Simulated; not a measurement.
## Profile along the Ge–Cr line in hypothetical CrGe (rock salt)

hypothetical CrGe (rock salt)

```xyz
2
Lattice="0.0000 2.5077 2.5077 2.5077 0.0000 2.5077 2.5077 2.5077 0.0000" Properties=species:S:1:pos:R:3 pbc="T T T"
Ge     0.0000     0.0000     0.0000
Cr     2.5077     2.5077     2.5077
```

Fields along a shortest Ge–Cr line of a {100} plane (2.51 Å), from Ge to Cr, interpolated on the slice's grid (step about 0.1 Å). Calculation: PBE (plane waves to 420 eV, PAW, scalar-relativistic). k mesh 16×16×16. Inside the PAW spheres the values are not all-electron values, and peaks at nuclei hang on which shells count as valence. CrGe was placed on the rocksalt prototype; in this space group it isn't among the measured cells at hand, so it is a hypothetical phase, unless it forms under other conditions. CrGe was relaxed with its symmetry unable to fall. Relaxed CrGe ends ferromagnetic. Other magnetic orders were not checked, so this need not be the ground state.

```csv
distance from Ge (Å),valence electron density (e/Å³),"spin density, up minus down (e/Å³)",electron localisation function,ELF of the up spins,ELF of the down spins
0.00,56.87,0.04,x,x,x
0.13,47.18,0.03,x,x,x
0.25,27.42,0.01,x,x,x
0.38,11.93,0.00,x,x,x
0.50,4.47,-0.01,0.12,0.12,0.13
0.63,1.82,-0.02,0.26,0.25,0.27
0.75,0.95,-0.03,0.38,0.36,0.40
0.88,0.61,-0.03,0.44,0.41,0.47
1.00,0.47,-0.02,0.48,0.43,0.54
1.13,0.40,-0.01,0.51,0.44,0.58
1.25,0.36,0.00,0.43,0.36,0.53
1.38,0.38,0.02,0.28,0.24,0.35
1.51,0.46,0.04,0.20,0.19,0.23
1.63,0.72,0.07,0.24,0.21,0.28
1.76,1.49,0.13,0.38,0.32,0.50
1.88,3.30,0.35,0.59,0.48,0.74
2.01,6.48,0.83,0.75,0.66,0.86
2.13,11.13,1.58,x,x,x
2.26,16.53,2.51,x,x,x
2.38,21.06,3.33,x,x,x
2.51,22.86,3.68,x,x,x
```

x: too close to a nucleus for the ELF to mean much.

Density on the Ge–Cr line (2.51 Å) at its density minimum, 1.3 Å from Ge: 0.36 e/Å³. ELF at that point: 0.4. ELF maximum in the middle third of the Ge–Cr line: 0.51, 1.1 Å from Ge.
